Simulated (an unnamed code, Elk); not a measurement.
# Core-level binding energy of Ag in CdAg

```
CELL_PARAMETERS angstrom
0.00000 3.33000 3.33000
3.33000 0.00000 3.33000
3.33000 3.33000 0.00000
ATOMIC_POSITIONS crystal
Cd 0.25000 0.25000 0.25000
Cd 0.75000 0.75000 0.75000
Ag 0.00000 0.00000 0.00000
Ag 0.50000 0.50000 0.50000
```

The cell is entry 9008796 of the Crystallography Open Database, unrelaxed.

Computed with Elk 11.2.3 (with local patches); functional PBEsol, scalar-relativistic. Settings: a Γ-centred 7×7×7 k mesh, Fermi–Dirac smearing of 0.082 eV, R·Kmax = 7, lmax = 8, sphere radii Cd 2.58, Ag 2.58 bohr, no spin polarisation. Methods: all-electron APW+lo with Dirac cores.

Elk's basis wasn't converged run by run.

Part or all of an electron is taken from a core state of atom 3 (Ag) and put into the lowest empty bands, so the cell stays neutral. The hole repeats at 4.7 Å and is shared by both spins, which makes its energy higher than that of a spin-polarised hole, most of all for deep s shells.

```
         hole  ground-state level below the Fermi level (eV)  ΔE per electron (eV)  level below the new Fermi level (eV)  valence charge drawn into the sphere (e)
0.50 in 3d5/2                                         353.41                359.85                                366.62                                         ?
1.00 in 3d5/2                                         353.41                366.70                                380.72                                     0.742
```

Problem. What belongs in the row "0.50 in 3d5/2", column "valence charge drawn into the sphere (e)"?

Solution. 0.389.

Problem. Which two entries should agree by Slater's transition-state argument, and do they?

Solution. The level at half a hole and the energy of the whole hole: 366.62 against 366.70 eV, a difference of -0.08 eV. The whole hole costs 13.3 eV more than the depth of the ground-state level.

Problem. What does the unnamed code give on PAW files with a hole dataset, in the same cell and mesh (cutoff 420 eV, files made under PBE, valence with spin)?

Solution. 3d 368.55 eV. For p, d and f shells these are weighted means of the spin–orbit lines, which lie above the line of higher j. The two programs treat the hole's spin and the core's relativity in different ways, so their absolute values needn't agree.

Problem. Replace the atom by Cd (the equivalent core). How alike is the screening?

Solution. The sphere gains 0.779 e over the ground state, against 0.742 e of valence charge with the whole hole.

The f density of states in the atom's sphere (states/eV, from each run's Fermi level), which dipole absorption from the hole's shell reaches:

| E (eV) | ground state | whole hole | Z+1 |
| --- | --- | --- | --- |
| -1.0 | 0.001 | 0.001 | 0.001 |
| -0.5 | 0.002 | 0.001 | 0.001 |
| 0.0 | 0.002 | 0.001 | 0.002 |
| 0.5 | 0.002 | 0.002 | 0.002 |
| 1.0 | 0.002 | 0.004 | 0.004 |
| 1.5 | 0.002 | 0.006 | 0.006 |
| 2.0 | 0.004 | 0.004 | 0.004 |
| 2.5 | 0.008 | 0.005 | 0.005 |
| 3.0 | 0.006 | 0.009 | 0.009 |
| 3.5 | 0.005 | 0.008 | 0.008 |
| 4.0 | 0.009 | 0.009 | 0.009 |
| 4.5 | 0.008 | 0.010 | 0.010 |
| 5.0 | 0.009 | 0.012 | 0.012 |
| 5.5 | 0.010 | 0.013 | 0.012 |
| 6.0 | 0.012 | 0.013 | 0.013 |
| 6.5 | 0.013 | 0.013 | 0.013 |
| 7.0 | 0.014 | 0.015 | 0.015 |
| 7.5 | 0.012 | 0.017 | 0.017 |
| 8.0 | 0.013 | 0.021 | 0.021 |
| 8.5 | 0.016 | 0.023 | 0.023 |
| 9.0 | 0.020 | 0.021 | 0.021 |
| 9.5 | 0.023 | 0.016 | 0.015 |

Wall time of the runs with 4 atoms in the input: unnamed code, 18 s. They ran on one thread of Arm Neoverse V1. The hosts were shared, and the unnamed code was a development build.
